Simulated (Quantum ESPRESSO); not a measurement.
LaVO₄, space group I4₁/amd (No. 141):

```
LaVO4
1.0
   -3.73097     3.73097     3.27594
    3.73097    -3.73097     3.27594
    3.73097     3.73097    -3.27594
La V O
2 2 8
Direct
  0.00000   0.00000   0.00000
  0.75000   0.25000   0.50000
  0.25000   0.75000   0.50000
  0.50000   0.50000   0.00000
  0.51040   0.33274   0.17766
  0.08274   0.40508   0.32234
  0.15508   0.33274   0.82234
  0.08274   0.76040   0.67766
  0.23960   0.91726   0.32234
  0.66726   0.48960   0.82234
  0.59492   0.91726   0.67766
  0.66726   0.84492   0.17766
```
The geometry is a computed Materials Project entry, not a measured one. It is LaVO4 in I4₁/amd; whether this form has been observed was not checked. Stability against distortions was not tested. The run has no spin polarisation.

```json
[
 {"site": "La", "Wyckoff letter": "a", "site symmetry": "-4m2"},
 {"site": "V", "Wyckoff letter": "b", "site symmetry": "-4m2"},
 {"site": "O", "Wyckoff letter": "h", "site symmetry": "m"}
]
```

Cores are frozen. Against all-electron runs on small test molecules, this scheme's |Vzz| missed by −2 to +6 % on O. La, V had no test against all-electron runs. Spin–orbit coupling is left out, a limit on La.

Task: Where does symmetry force the field gradient to vanish or to be axial, and what does the PAW reconstruction of the field gradient on a scalar-relativistic PBE ground state (a modified build of Quantum ESPRESSO, JTH datasets) give?

Result: 
| site | by symmetry | Vzz (a.u.) | η_Q |
|---|---|---|---|
| La | axial, η = 0 (an axis of order 3 or more) | 0.143 | 0.00 |
| V | axial, η = 0 (an axis of order 3 or more) | -0.503 | 0.00 |
| O | η is free | 0.177 | 0.66 |
